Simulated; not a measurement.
AgI:
```yaml
crystal:
  lattice:
    - [0.00000, 3.28826, 3.28826]
    - [3.28826, 0.00000, 3.28826]
    - [3.28826, 3.28826, 0.00000]
  atoms:
    - { symbol: Ag, position: [0.75000, 0.75000, 0.75000] }
    - { symbol: I, position: [0.00000, 0.00000, 0.00000] }
```

Relaxed with r²SCAN. Special points in fractions of this cell's reciprocal vectors: Γ (0.000, 0.000, 0.000); X (0.500, 0.000, 0.500); U (0.625, 0.250, 0.625); K (0.375, 0.375, 0.750); L (0.500, 0.500, 0.500); W (0.500, 0.250, 0.750).

**Question.** List the band energies nearest the valence-band maximum at these points for DFT-r²SCAN with PAW potentials.

**Answer.** In eV from the valence-band maximum; about four levels below and three above (degenerate sets whole), none deeper than 8.9 eV; points with the same levels are listed once.

```
k                          below                above
-  -----------------------------  -------------------
Γ     -2.96 -2.96 0.00 0.00 0.00  1.82 6.36 6.36 6.36
X        -2.84 -2.47 -1.70 -1.70       4.01 4.26 8.87
U        -2.91 -2.70 -1.90 -1.35       4.37 5.37 8.05
L  -2.93 -2.93 -2.83 -0.68 -0.68       3.26 6.76 6.76
W        -2.72 -2.67 -2.02 -1.56       5.17 5.53 6.97
```

Space group F-43m (zinc blende). Symmetry was held in the r²SCAN relaxation; phonons on a q-mesh show no instability. No spin polarisation was allowed. Spin–orbit coupling is left out wherever it is not named.

Potentials: the later of the program's two PAW sets.
